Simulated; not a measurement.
Input:

N:
```xyz
4
Lattice="4.4761 0.0000 0.0000 0.0000 4.4761 0.0000 0.0000 0.0000 5.8086" Properties=species:S:1:pos:R:3 pbc="T T T"
N      4.0873     4.0873     0.0000
N      0.3888     0.3888     0.0000
N      2.6269     1.8492     2.9043
N      1.8492     2.6269     2.9043
```

This is the PBEsol-relaxed structure.

### Question
All from PBEsol (plane waves, PAW), unless another level is named. Give the smallest direct gap on the standard path.

### Answer
7.50 eV.

### Question
Give the band gap.

### Answer
7.42 eV (indirect).

### Question
What about the conduction-band minimum?

### Answer
at Γ.

### Question
Give the valence-band maximum.

### Answer
at A.

Space group P4_2/mnm. The workflow started from a Materials Project entry (that database holds measured and hypothetical structures alike); the Crystallography Open Database copy checked does not list it. It is not the usual solid phase (space group No. 205). The cell was relaxed with PBEsol under the symmetry of its start; whether a distortion lowers the energy is not shown. The substance is a gas or liquid at ambient conditions. A crystal of weakly bound molecules computed without a dispersion correction: the cell and the soft elastic constants depend strongly on that.

Potentials: the later of the program's two PAW sets.
